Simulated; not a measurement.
BaCd2Sb2:
```
CELL_PARAMETERS angstrom
      4.86222     0.00000     0.00000
     -2.43111     4.21080     0.00000
      0.00000     0.00000     8.14044
ATOMIC_POSITIONS crystal
  Ba 0.00000 0.00000 0.00000
  Cd 0.66667 0.33333 0.63285
  Cd 0.33333 0.66667 0.36715
  Sb 0.66667 0.33333 0.26245
  Sb 0.33333 0.66667 0.73755
```

Relaxed with PBE. Special points in fractions of this cell's reciprocal vectors: Γ (0.000, 0.000, 0.000); M (0.500, 0.000, 0.000); K (0.333, 0.333, 0.000); A (0.000, 0.000, 0.500); L (0.500, 0.000, 0.500); H (0.333, 0.333, 0.500).

**Question.** List the band energies nearest the Fermi level at these points for the unnamed program at the PBE level (PAW).

**Answer.** In eV from the Fermi level; about four levels below and three above (degenerate sets whole), none deeper than 8.9 eV; points with the same levels are listed once.

```tsv
k	below	above
Γ	-3.93 -1.04 -1.04 -0.14	0.12 0.12 0.20
M	-1.85 -1.62 -1.61 -1.14	0.70 2.34 2.48
K	-2.99 -1.52 -1.52 -1.33	2.37 2.37 2.83
A	-0.63 -0.63 -0.54 -0.54 -0.03	1.38 2.31 2.31
L	-1.99 -1.92 -0.68 -0.60	0.99 1.47 1.79
H	-2.54 -2.01 -1.38 -1.38	1.81 1.81 3.31
```

Space group P-3m1. The first step of the workflow began from a Materials Project structure, measured or hypothetical; the Crystallography Open Database copy checked does not list it. Whether it is the stable phase at ambient conditions was not checked. The cell was relaxed with PBE under the symmetry of its start; of distortions, only those at the zone centre were tested. A small band overlap can be real or an error of a semilocal functional. The Fermi level of a semimetal is unsure by some 0.05 eV on such meshes. Scalar-relativistic: spin–orbit coupling is off unless named, which matters more the heavier the elements.

Potentials: the later of the program's two PAW sets.
